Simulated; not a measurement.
Input file for the program:

Input:
```yaml
crystal:
  lattice:
    - [5.1140951593, 0.0, 0.0]
    - [0.0, 5.1816008686, 0.0]
    - [-0.8710856289, 0.0, 5.2231682779]
  atoms:
    - { symbol: Hf, position: [0.2762116274, 0.458157456, 0.7082268998] }
    - { symbol: Hf, position: [0.7237883726, 0.541842544, 0.2917731002] }
    - { symbol: Hf, position: [0.7237883726, 0.958157456, 0.7917731002] }
    - { symbol: Hf, position: [0.2762116274, 0.041842544, 0.2082268998] }
    - { symbol: O, position: [0.4479613812, 0.7423322115, 0.9785055828] }
    - { symbol: O, position: [0.5520386188, 0.2576677885, 0.0214944172] }
    - { symbol: O, position: [0.5520386188, 0.2423322115, 0.5214944172] }
    - { symbol: O, position: [0.4479613812, 0.7576677885, 0.4785055828] }
    - { symbol: O, position: [0.070057774, 0.333778928, 0.3440106551] }
    - { symbol: O, position: [0.929942226, 0.666221072, 0.6559893449] }
    - { symbol: O, position: [0.929942226, 0.833778928, 0.1559893449] }
    - { symbol: O, position: [0.070057774, 0.166221072, 0.8440106551] }
kpoints:
  mp_grid: { grid: [6, 6, 6] }
  band_path:
    path:
      - [[0.0, 0.0, 0.0], [0.0, 0.5, 0.0], [0.0, 0.5, 0.5], [0.0, 0.0, 0.5], [0.0, 0.0, 0.0], [-0.5, 0.0, 0.5], [-0.5, 0.5, 0.5], [0.0, 0.5, 0.0], [-0.5, 0.5, 0.0], [-0.5, 0.0, 0.0], [0.0, 0.0, 0.0]]  # Γ-Z-D-B-Γ-A-E-Z-C_2-Y_2-Γ
      - [VBM, CBM]
    npoints: 11
hamiltonian:
  xc: r2scan
  pseudopotentials: { kind: paw }
scf:
  n_extra_bands: 24
  convergence: { dr2_threshold: 0.0000000001 }
  occupations: { method: fixed }
checkpoint: { write: static.run }
output:
  forces: true
  stress: true
  eigenvalues: true
  cutoff_correction: 700 eV
  dos:
    e_range: [-15.0, 12.0]
    de: 0.05
    nscf_kmesh: { grid: [8, 8, 8] }
    projected: { site_lists: { cell: [Hf, O] } }
```

Output (shortened):

```
Pseudopotential: Hf, paw, valence charge 26
Pseudopotential: O, paw, valence charge 6
Functional definition: r2SCAN
Crystal: 12 atoms, lattice volume = 138.410 Å³
Basis set: ecut = 500 eV, 3535 PW (Γ), exchange–correlation on 160×160×160 points (64 copies of the dense FFT grid, shifted against one another)
Bands: 100, of which v1, the nominal top of the filled ones, is band 76 counted from 1 (75 counted from 0)
Symmetry: 4 space group operations
Space group: P21/c (ITA 14), of the structure as read, at distance tolerance 5.2e-5 Å
k-points: 80 of 216
SCF iter   1: F=—  HF=-67505.538042 eV  |F-HF|=—  |Δ(HF+E_count)|=         —  Δρ=1.06e-2  dr2=1.21e-1  dr2_τ=8.20e-1  ethr=1.77e-3  ⟨swp⟩=4.3  Hψ=22568  notcnv=0  defer=1483
preconditioner: auto → Resta (q_TF=auto, 2.771 Å⁻¹)
SCF iter   2: F=—  HF=-67505.738607 eV  |F-HF|=—  |Δ(HF+E_count)|=   2.01e-1  Δρ=5.51e-3  dr2=3.03e-2  dr2_τ=5.25e-3  ethr=7.95e-5  ⟨swp⟩=2.0  Hψ=15447  notcnv=0  defer=1753
SCF iter   3: F=—  HF=-67505.736266 eV  |F-HF|=—  |Δ(HF+E_count)|=   2.34e-3  Δρ=3.43e-3  dr2=6.71e-3  dr2_τ=1.59e-3  ethr=1.99e-5  ⟨swp⟩=2.0  Hψ=10892  notcnv=0  defer=1760
SCF iter   4: F=—  HF=-67505.736533 eV  |F-HF|=—  |Δ(HF+E_count)|=   2.67e-4  Δρ=8.54e-4  dr2=7.41e-4  dr2_τ=1.47e-4  ethr=4.41e-6  ⟨swp⟩=2.0  Hψ=10892  notcnv=0  defer=1760
SCF iter   5: F=—  HF=-67505.736596 eV  |F-HF|=—  |Δ(HF+E_count)|=   6.24e-5  Δρ=1.83e-4  dr2=2.29e-5  dr2_τ=5.24e-6  ethr=4.87e-7  ⟨swp⟩=2.0  Hψ=12332  notcnv=0  defer=1760
SCF iter   6: F=—  HF=-67505.736617 eV  |F-HF|=—  |Δ(HF+E_count)|=   2.12e-5  Δρ=8.15e-5  dr2=8.02e-6  dr2_τ=1.30e-6  ethr=1.51e-8  ⟨swp⟩=2.0  Hψ=11727  notcnv=0  defer=1428
SCF iter   7: F=—  HF=-67505.736614 eV  |F-HF|=—  |Δ(HF+E_count)|=   3.05e-6  Δρ=1.68e-5  dr2=3.31e-7  dr2_τ=4.11e-8  ethr=5.28e-9  ⟨swp⟩=2.0  Hψ=11372  notcnv=0  defer=1428
SCF iter   8: F=—  HF=-67505.736614 eV  |F-HF|=—  |Δ(HF+E_count)|=   7.45e-8  Δρ=9.36e-6  dr2=1.16e-7  dr2_τ=1.04e-8  ethr=2.18e-10  ⟨swp⟩=2.0  Hψ=12652  notcnv=0  defer=1428
SCF iter  11: F=-67505.736614 eV  HF=-67505.736614 eV  |F-HF|=1.46e-11  |Δ(HF+E_count)|=  1.46e-11  Δρ=6.04e-8  dr2=4.99e-12  dr2_τ=1.20e-12  ethr=1.00e-12  ⟨swp⟩=11.1  Hψ=39106  notcnv=0
SCF 1 converged in 11 iterations: F = -67505.736614 eV  dr2 = 4.99e-12
NSCF: frozen V_eff on 80 k-points
NSCF: frozen V_eff on 80 k-points
NSCF: frozen V_eff on 80 k-points
NSCF: frozen V_eff on 80 k-points
NSCF: frozen V_eff on 4 k-points
NSCF: frozen V_eff on 16 k-points
NSCF: frozen V_eff on 27 k-points
NSCF: frozen V_eff on 19 k-points
NSCF: frozen V_eff on 12 k-points
NSCF: frozen V_eff on 5 k-points
NSCF: frozen V_eff on 5 k-points
NSCF: frozen V_eff on 123 k-points
NSCF: frozen V_eff on 170 k-points
SCF converged after 11 iterations
Free energy (F): -67505.736614 eV
Harris-Foulkes:  -67505.736614 eV  (|F-HF|=1.46e-11)
Internal energy: -67505.736614 eV  (E = F + TS)
E sigma→0 (E₀):  -67505.736614 eV
Estimated correction to a cutoff of 700 eV: -0.038268 eV
Fermi energy:    13.761147 eV
--- Per-component energies (eV) ---
  E_band       = -103.458854
  E_kinetic    = 3099.712277
  E_local      = -24603.553453  (includes V_loc(G=0)·N_el)
  E_nonlocal   = -4608.750708
  E_hartree    = 11261.787202
  E_xc         = -1723.869861
  E_vxc        = -2021.365644  (∫ρ·V_xc dr)
  E_paw        = -29087.690821  (= ΣΔE_a)
  E_vpaw       = 5395.995584  (= ΣTr[D̂ρ^β])
  E_aug_tail   = 0.008402  (compensation charges beyond the density's cutoff)
  E_vtau       = 110.920132  (kinetic-family band-sum trace: ∫τ·v_τ [+ j·A + Jᵃ·Aᵃ] dr)
  E_ewald      = -21844.410212
  E_core_change = 1.030560  (= ΣΔE_core)
  E_smearing   =  0.000000  (= −TS)
  E_closure    =  0.000000  (closes the sum)
  Σ components = -67505.736614   (vs F -67505.736614, Δ=0.00e0)
  [band-id]    e_kinetic+e_local+e_nonlocal+2·e_hartree+e_vxc+e_vpaw+e_augmentation_tail+e_vtau = -103.459006   (vs E_band -103.458854, Δ=-1.51e-4)
--- Forces (eV/Å), atoms counted from 1 ---
  atom   1  Hf    -0.00033772    -0.00027853    -0.00064341
  atom   2  Hf     0.00033772     0.00027853     0.00064341
  atom   3  Hf     0.00033772    -0.00027853     0.00064341
  atom   4  Hf    -0.00033772     0.00027853    -0.00064341
  atom   5  O      0.00000429    -0.00003122     0.00004651
  atom   6  O     -0.00000429     0.00003122    -0.00004651
  atom   7  O     -0.00000429    -0.00003122    -0.00004651
  atom   8  O      0.00000429     0.00003122     0.00004651
  atom   9  O      0.00008798     0.00000105     0.00030040
  atom  10  O     -0.00008798    -0.00000105    -0.00030040
  atom  11  O     -0.00008798     0.00000105    -0.00030040
  atom  12  O      0.00008798    -0.00000105     0.00030040
  max |Σ_I F_I| component: 0.00e0 eV/Å
--- Stress (GPa, compression-positive) ---
       -0.001607       0.000000       0.001079
        0.000000       0.000477       0.000000
        0.001075       0.000000       0.000122
  P = ⅓ Tr σ = -0.0003 GPa (-0.003 kbar)
--- Band table (eV; the first three rows and the last of 80) ---
  k-point 0: bands = ["-48.1657", "-48.1449", "-48.1417", "-48.1411", "-16.5979", "-16.5659", "-16.5428", "-16.3396", "-16.2657", "-16.2225", "-16.1985", "-16.1598", "-16.1282", "-16.1269", "-16.0713", "-16.0187", "-5.3336", "-4.0405", "-3.8785", "-3.8673", …
  k-point 1: bands = ["-48.1643", "-48.1460", "-48.1417", "-48.1414", "-16.5792", "-16.5367", "-16.5283", "-16.3584", "-16.2873", "-16.2122", "-16.1963", "-16.1756", "-16.1303", "-16.1197", "-16.0758", "-16.0464", "-5.2257", "-4.0121", "-3.9147", "-3.8581", …
  k-point 2: bands = ["-48.1603", "-48.1496", "-48.1418", "-48.1418", "-16.5262", "-16.4911", "-16.4610", "-16.3906", "-16.3569", "-16.2326", "-16.1816", "-16.1803", "-16.1426", "-16.1140", "-16.0994", "-16.0873", "-4.9292", "-4.1268", "-3.9404", "-3.8511", …
  k-point 79: bands = ["-48.1514", "-48.1514", "-48.1453", "-48.1453", "-16.5715", "-16.5715", "-16.5417", "-16.5417", "-16.1974", "-16.1974", "-16.1293", "-16.1293", "-16.1254", "-16.1254", "-16.0627", "-16.0627", "-4.4696", "-4.4696", "-4.1566", "-4.1566", …
```

Cost: very roughly 9 core-minutes on shared cores.

Space group P2_1/c. Symmetry was held in the r²SCAN relaxation. The run is not spin-polarised. Spin–orbit coupling is left out wherever it is not named.

Potentials: the later of the program's two PAW sets.

The program is a plane-wave DFT code.
